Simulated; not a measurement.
Input:

Input:
```yaml
crystal:
  lattice:
    - [0.0, 3.3295060915, 3.3295060915]
    - [3.3295060915, 0.0, 3.3295060915]
    - [3.3295060915, 3.3295060915, 0.0]
  atoms:
    - { symbol: Sn, position: [0.0, 0.0, 0.0] }
    - { symbol: Sn, position: [0.25, 0.25, 0.25] }
kpoints:
  mp_grid: { grid: [11, 11, 11] }
basis: { xc_grid: 2 }
hamiltonian:
  xc: pbe
  pseudopotentials: { kind: paw }
scf:
  occupations: { method: gaussian, width: 0.1 }
relax:
  f_tol: 0.01
  max_steps: 60
  cell: { stress_tol: 0.004 }
output: { eigenvalues: true }
```

Output (shortened):

```
Pseudopotential: Sn, paw, valence charge 14
Functional definition: PBE
Crystal: 2 atoms, lattice volume = 73.819 Å³
Basis set: ecut = 420 eV, 1459 PW (Γ), exchange–correlation on 64×64×64 points (8 copies of the dense FFT grid, shifted against one another)
Bands: 18, of which v1, the nominal top of the filled ones, is band 14 counted from 1 (13 counted from 0)
Symmetry: 48 space group operations
Space group: Fd-3m (ITA 227), of the structure as read, at distance tolerance 4.2e-5 Å
k-points: 56 of 1331
SCF iter   1: F=—  HF=-12048.425494 eV  |F-HF|=—  |Δ(HF+E_count)|=         —  Δρ=8.48e-4  dr2=1.07e-3  ethr=1.77e-3  ⟨swp⟩=6.0  Hψ=5245  notcnv=0
preconditioner: auto → Kerker (q_TF=auto, 2.321 Å⁻¹)
SCF iter   2: F=—  HF=-12048.424460 eV  |F-HF|=—  |Δ(HF+E_count)|=   1.03e-3  Δρ=6.47e-4  dr2=8.45e-4  ethr=3.81e-6  ⟨swp⟩=2.1  Hψ=2195  notcnv=0
SCF iter   3: F=—  HF=-12048.424540 eV  |F-HF|=—  |Δ(HF+E_count)|=   7.99e-5  Δρ=3.84e-4  dr2=3.39e-4  ethr=3.02e-6  ⟨swp⟩=2.7  Hψ=1824  notcnv=0
SCF iter   4: F=—  HF=-12048.424686 eV  |F-HF|=—  |Δ(HF+E_count)|=   1.46e-4  Δρ=2.74e-4  dr2=6.18e-5  ethr=1.21e-6  ⟨swp⟩=3.0  Hψ=1797  notcnv=0
SCF iter   5: F=—  HF=-12048.424731 eV  |F-HF|=—  |Δ(HF+E_count)|=   4.45e-5  Δρ=1.45e-4  dr2=1.21e-5  ethr=2.21e-7  ⟨swp⟩=2.0  Hψ=1233  notcnv=0
SCF iter   6: F=—  HF=-12048.424729 eV  |F-HF|=—  |Δ(HF+E_count)|=   1.54e-6  Δρ=1.58e-5  dr2=1.77e-7  ethr=4.31e-8  ⟨swp⟩=2.0  Hψ=1791  notcnv=0
SCF iter   7: F=-12048.424729 eV  HF=-12048.424729 eV  |F-HF|=1.22e-8  |Δ(HF+E_count)|=   1.82e-7  Δρ=2.62e-6  dr2=3.25e-9  ethr=3.57e-10  ⟨swp⟩=6.6  Hψ=4837  notcnv=0
SCF 1 converged in 7 iterations: F = -12048.424729 eV  dr2 = 3.25e-9
relax step   1: F+E_penalty+E_count = -12048.42472941 eV  Δ(F+E_penalty+E_count) = +0.000e0 eV  max|allowed force component| = 0.0 eV/Å  Δτ_max = 0.0000 Å  P = -0.049 GPa  Ω = 73.819 Å³  (7 SCF iters, dr2 threshold 1.00e-7 eV, accepted)
Crystal: 2 atoms, lattice volume = 73.689 Å³
iter 1 solved again at ethr=2.18e-8 eV; its pass at ethr=3.10e-3 eV (dr2=6.10e-6 eV) is discarded
SCF iter   1: F=—  HF=-12048.424764 eV  |F-HF|=—  |Δ(HF+E_count)|=         —  Δρ=4.90e-5  dr2=2.01e-6  ethr=2.18e-8  ⟨swp⟩=3.0  Hψ=6119  notcnv=0
preconditioner: auto → Kerker (q_TF=auto, 2.322 Å⁻¹)
SCF iter   2: F=—  HF=-12048.424762 eV  |F-HF|=—  |Δ(HF+E_count)|=   1.90e-6  Δρ=3.33e-5  dr2=1.14e-6  ethr=7.17e-9  ⟨swp⟩=1.0  Hψ=1008  notcnv=0
SCF iter   3: F=—  HF=-12048.424762 eV  |F-HF|=—  |Δ(HF+E_count)|=   1.49e-7  Δρ=8.60e-6  dr2=1.33e-7  ethr=4.08e-9  ⟨swp⟩=1.1  Hψ=1019  notcnv=0
SCF iter   4: F=—  HF=-12048.424762 eV  |F-HF|=—  |Δ(HF+E_count)|=   8.72e-8  Δρ=4.07e-6  dr2=2.68e-8  ethr=4.74e-10  ⟨swp⟩=2.0  Hψ=1243  notcnv=0
SCF iter   5: F=-12048.424762 eV  HF=-12048.424762 eV  |F-HF|=3.05e-9  |Δ(HF+E_count)|=   3.16e-8  Δρ=9.55e-7  dr2=8.40e-10  ethr=2.10e-11  ⟨swp⟩=3.5  Hψ=4059  notcnv=0
SCF 2 converged in 5 iterations: F = -12048.424762 eV  dr2 = 8.40e-10
relax step   2: F+E_penalty+E_count = -12048.42476211 eV  Δ(F+E_penalty+E_count) = -3.271e-5 eV  max|allowed force component| = 2.405e-17 eV/Å  Δτ_max = 0.0000 Å  P = +0.014 GPa  Ω = 73.689 Å³  energy of the carried Pulay correction = +1.870e-5 eV  (5 SCF …
Crystal: 2 atoms, lattice volume = 73.718 Å³
iter 1 solved again at ethr=1.08e-9 eV; its pass at ethr=3.10e-3 eV (dr2=3.04e-7 eV) is discarded
SCF iter   1: F=—  HF=-12048.424761 eV  |F-HF|=—  |Δ(HF+E_count)|=         —  Δρ=1.16e-5  dr2=1.04e-7  ethr=1.08e-9  ⟨swp⟩=3.0  Hψ=6130  notcnv=0
preconditioner: auto → Kerker (q_TF=auto, 2.322 Å⁻¹)
SCF iter   2: F=—  HF=-12048.424759 eV  |F-HF|=—  |Δ(HF+E_count)|=   1.77e-6  Δρ=7.84e-6  dr2=5.68e-8  ethr=3.72e-10  ⟨swp⟩=1.0  Hψ=1008  notcnv=0
SCF iter   3: F=—  HF=-12048.424759 eV  |F-HF|=—  |Δ(HF+E_count)|=   3.11e-9  Δρ=1.81e-6  dr2=5.59e-9  ethr=2.03e-10  ⟨swp⟩=1.0  Hψ=1008  notcnv=0
SCF iter   4: F=—  HF=-12048.424759 eV  |F-HF|=—  |Δ(HF+E_count)|=   3.26e-9  Δρ=8.87e-7  dr2=1.33e-9  ethr=1.99e-11  ⟨swp⟩=2.0  Hψ=1254  notcnv=0
SCF iter   5: F=-12048.424759 eV  HF=-12048.424759 eV  |F-HF|=1.75e-10  |Δ(HF+E_count)|=   1.45e-9  Δρ=2.27e-7  dr2=4.90e-11  ethr=1.82e-12  ⟨swp⟩=5.1  Hψ=3379  notcnv=0
SCF 3 converged in 5 iterations: F = -12048.424759 eV  dr2 = 4.90e-11
relax step   3: F+E_penalty+E_count = -12048.42475917 eV  Δ(F+E_penalty+E_count) = +2.939e-6 eV  max|allowed force component| = 2.866e-17 eV/Å  Δτ_max = 0.0000 Å  P =  0.000 GPa  Ω = 73.718 Å³  energy of the carried Pulay correction = +1.445e-5 eV  (5 SCF …
Crystal: 2 atoms, lattice volume = 73.718 Å³
iter 1 solved again at ethr=3.37e-7 eV; its pass at ethr=3.10e-3 eV (dr2=9.44e-5 eV) is discarded
SCF iter   1: F=—  HF=-12048.424747 eV  |F-HF|=—  |Δ(HF+E_count)|=         —  Δρ=1.20e-6  dr2=4.10e-10  ethr=3.37e-7  ⟨swp⟩=2.8  Hψ=7585  notcnv=0
preconditioner: auto → Kerker (q_TF=auto, 2.322 Å⁻¹)
SCF iter   2: F=—  HF=-12048.424747 eV  |F-HF|=—  |Δ(HF+E_count)|=   7.22e-7  Δρ=8.78e-7  dr2=2.20e-10  ethr=1.46e-12  ⟨swp⟩=4.2  Hψ=2784  notcnv=0
SCF iter   3: F=—  HF=-12048.424747 eV  |F-HF|=—  |Δ(HF+E_count)|=  1.16e-10  Δρ=5.83e-7  dr2=1.03e-10  ethr=7.87e-13 (applied; sched 1.00e-12)  ⟨swp⟩=2.0  Hψ=1791  notcnv=0
SCF iter   4: F=—  HF=-12048.424747 eV  |F-HF|=—  |Δ(HF+E_count)|=  1.82e-12  Δρ=1.29e-7  dr2=2.23e-11  ethr=3.68e-13 (applied; sched 1.00e-12)  ⟨swp⟩=2.0  Hψ=1792  notcnv=0
SCF iter   5: F=—  HF=-12048.424747 eV  |F-HF|=—  |Δ(HF+E_count)|=  1.64e-11  Δρ=4.65e-8  dr2=3.01e-12  ethr=7.96e-14 (applied; sched 1.00e-12)  ⟨swp⟩=2.0  Hψ=1792  notcnv=0
SCF iter   6: F=—  HF=-12048.424747 eV  |F-HF|=—  |Δ(HF+E_count)|=  7.28e-12  Δρ=4.59e-8  dr2=1.12e-12  ethr=1.07e-14 (applied; sched 1.00e-12)  ⟨swp⟩=2.0  Hψ=1233  notcnv=0
SCF iter   7: F=—  HF=-12048.424747 eV  |F-HF|=—  |Δ(HF+E_count)|=  1.82e-12  Δρ=2.49e-8  dr2=2.83e-13  ethr=4.01e-15 (applied; sched 1.00e-12)  ⟨swp⟩=3.0  Hψ=1842  notcnv=0
SCF iter   8: F=-12048.424747 eV  HF=-12048.424747 eV  |F-HF|=7.28e-12  |Δ(HF+E_count)|=  5.46e-12  Δρ=1.34e-8  dr2=7.88e-14  ethr=1.00e-12  ⟨swp⟩=4.3  Hψ=3031  notcnv=0
SCF 4 converged in 8 iterations: F = -12048.424747 eV  dr2 = 7.88e-14
relax step   4: F+E_penalty+E_count = -12048.42474661 eV  Δ(F+E_penalty+E_count) = +1.257e-5 eV  max|allowed force component| = 3.791e-17 eV/Å  Δτ_max = 0.0000 Å  P =  0.000 GPa  Ω = 73.718 Å³  stress off target by 1.76e-5 GPa  SCF on the basis re-selected at …
basis re-selected at this cell: Δ(F+E_penalty+E_count) = +1.257e-5 eV, ΔP = +0.000 GPa vs the last step
the relaxation is at rest under the 48 symmetry operations that the run kept from its start: a minimum is not shown …
SCF converged after 8 iterations
Stability not checked: this state was not tested for a lower state beside it, because too few of the mixer's solves of this state at the end of the SCF gave a …
Free energy (F): -12048.424747 eV
Harris-Foulkes:  -12048.424747 eV  (|F-HF|=7.28e-12)
Internal energy: -12048.423161 eV  (E = F + TS)
E sigma→0 (E₀):  -12048.423954 eV
Entropy (-TS):   -0.001586 eV (-0.793 meV/atom)
Fermi energy:    6.865248 eV
--- Per-component energies (eV) ---
  E_band       = -270.298332
  E_kinetic    = 372.989264
  E_local      = -2394.630963  (includes V_loc(G=0)·N_el)
  E_nonlocal   = -64.177015
  E_hartree    = 1360.252850
  E_xc         = -763.490304
  E_vxc        = -190.159158  (∫ρ·V_xc dr)
  E_paw        = -8275.205195  (= ΣΔE_a)
  E_vpaw       = -714.826153  (= ΣTr[D̂ρ^β])
  E_aug_tail   = -0.000001  (compensation charges beyond the density's cutoff)
  E_ewald      = -2284.161798
  E_smearing   = -0.001586  (= −TS)
  E_closure    = 0.000000  (closes the sum)
  Σ components = -12048.424747   (vs F -12048.424747, Δ=0.00e0)
  [band-id]    e_kinetic+e_local+e_nonlocal+2·e_hartree+e_vxc+e_vpaw+e_augmentation_tail = -270.298325   (vs E_band -270.298332, Δ=7.83e-6)
--- Forces (eV/Å), atoms counted from 1 ---
  atom   1  Sn     0.00000000     0.00000000     0.00000000
  atom   2  Sn     0.00000000     0.00000000     0.00000000
  max |Σ_I F_I| component: 2.78e-17 eV/Å
--- Stress (GPa, compression-positive) ---
       -0.000018       0.000000       0.000000
        0.000000      -0.000018       0.000000
        0.000000       0.000000      -0.000018
  P = ⅓ Tr σ =  0.0000 GPa ( 0.000 kbar)
--- Band table (eV; the first three rows and the last of 56) ---
  k-point 0: bands = ["-14.6511", "-14.6511", "-14.6511", "-14.6015", "-14.6015", "-14.3488", "-14.3488", "-14.3488", "-14.3474", "-14.3474", "-3.2175", "5.7507", "6.9867", "6.9867", "6.9867", "9.0481", "9.0481", "9.0481"]
  k-point 1: bands = ["-14.6563", "-14.6563", "-14.6494", "-14.5945", "-14.5945", "-14.3639", "-14.3639", "-14.3509", "-14.3335", "-14.3335", "-3.1435", "5.0102", "6.8409", "6.8409", "7.2683", "9.2391", "9.2391", "9.3389"]
  k-point 2: bands = ["-14.6657", "-14.6657", "-14.6447", "-14.5803", "-14.5803", "-14.3789", "-14.3789", "-14.3566", "-14.3216", "-14.3216", "-2.9257", "3.8082", "6.5380", "6.5380", "7.2580", "9.6314", "9.6314", "10.2340"]
  k-point 55: bands = ["-14.7096", "-14.7033", "-14.5526", "-14.5171", "-14.4901", "-14.4682", "-14.4595", "-14.4289", "-14.2790", "-14.2728", "-0.6051", "-0.0377", "3.9830", "4.4363", "9.4635", "10.4137", "11.0777", "11.1761"]
--- Relaxed structure (3 steps of the walk, 3 accepted, 1 SCFs on fresh bases) ---
  F+E_penalty+E_count = -12048.42474661 eV   max|allowed force component| = 3.791e-17 eV/Å   (the final SCF, on the basis selected at the relaxed cell)
  cell:  # Å, volume = 73.7183 Å³
    - [0.0, 3.3279876468359193, 3.3279876468359193]
    - [3.3279876468359193, 0.0, 3.3279876468359193]
    - [3.3279876468359193, 3.3279876468359193, 0.0]
  atoms:
    - { symbol: Sn, position: [0.0, 0.0, 0.0] }
    - { symbol: Sn, position: [0.24999999999999997, 0.24999999999999997, 0.24999999999999997] }
```

Cost: around 16 core-seconds (rough) on shared cores.

This is a known low-temperature phase of the composition, computed here at zero pressure and temperature. Symmetry was held in the PBE relaxation; its stability against distortions is not shown here. Scalar-relativistic: spin–orbit coupling is off unless named, which matters more the heavier the elements.

Potentials: the later of the program's two PAW sets.

The program is a plane-wave DFT code.
